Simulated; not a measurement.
MnS (nearly rock salt, R-3m), PBEsol (plane waves, PAW). The conduction-band minimum lies at L, with 3 equivalent valleys. Second derivatives d²E/dk² of the lowest band at one valley (eV·Å²), along Cartesian directions:

```
direction  d²E/dk²
---------  -------
[100]        25.79
[010]        3.031
[001]        4.492
[110]        14.42
[101]        15.15
[011]        4.229
```

Task: Find the principal effective masses, the density-of-states mass and the conductivity mass.

Result: Off-diagonal terms follow from H_xy = H[110] − (H_xx + H_yy)/2, and m*/mₑ = 7.620 eV·Å² over each eigenvalue: 0.30, 1.6, 2.6. One valley's DOS mass (m₁m₂m₃)^(1/3) = 1.1, conductivity mass 3/(Σ 1/mᵢ) = 0.69 mₑ.

Task: What effective density of states Nc follows at 300 K for parabolic valleys?

Result: Nc = 2.509e19 × 3 × (1.1)^(3/2) ≈ 8.7e19 cm⁻³.

The cell lies within 0.08 Å of space group Fm-3m (rock salt), so the lower symmetry may be a remainder of the relaxation or due to the spin order. The cell was relaxed with PBEsol under the symmetry of its start, as lowered by the spin order; of distortions, only those at the zone centre were tested. Spin order of the final state: antiferromagnetic, chosen from 3 collinear starts compared on coarse meshes (ties went to the first, and starts can fall back to one state), not a proven ground state. No Hubbard U is applied. Point labels and valley counts follow the cell and symmetry of the run, lower than the named group.

Potentials: the later of the program's two PAW sets.

Edges and masses are those of Kohn–Sham bands, whose gap is no quasiparticle gap.
